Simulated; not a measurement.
Given:

AlN:
```cif
data_AlN
_chemical_formula_sum 'Al1 N1'
_space_group_name_H-M_alt 'P 1'
_space_group_IT_number 1
_cell_length_a 2.86044
_cell_length_b 2.86044
_cell_length_c 2.86044
_cell_angle_alpha 60.000
_cell_angle_beta 60.000
_cell_angle_gamma 60.000
loop_
_space_group_symop_operation_xyz
  'x, y, z'
loop_
_atom_site_label
_atom_site_type_symbol
_atom_site_fract_x
_atom_site_fract_y
_atom_site_fract_z
_atom_site_occupancy
Al1 Al 0.50000 0.50000 0.50000 1
N1 N 0.00000 0.00000 0.00000 1
```

This is the PBEsol-relaxed structure.

All from PBEsol in a plane-wave PAW code, unless another level is named. Predict the hole effective mass, band 1 of 3 at the edge.

0.91 along [100], 6.1 along [110], 2.1 along [111] (mₑ).

And the HSE06 gap on the PBEsol cell?

6.02 eV.

Predict the band gap.

4.55 eV (indirect).

Next, the valence-band maximum?

at Γ.

Next, the weight of the valence-edge state by species (Voronoi cells)?

N 90 %, Al 10 %.

Give the conduction-band minimum.

at X (3 equivalent valleys).

Space group Fm-3m (rock salt). This is a known high-pressure phase of the composition, computed here at zero pressure and temperature. Symmetry was held in the PBEsol relaxation; whether a distortion lowers the energy is not shown.

Potentials: the later of the program's two PAW sets.
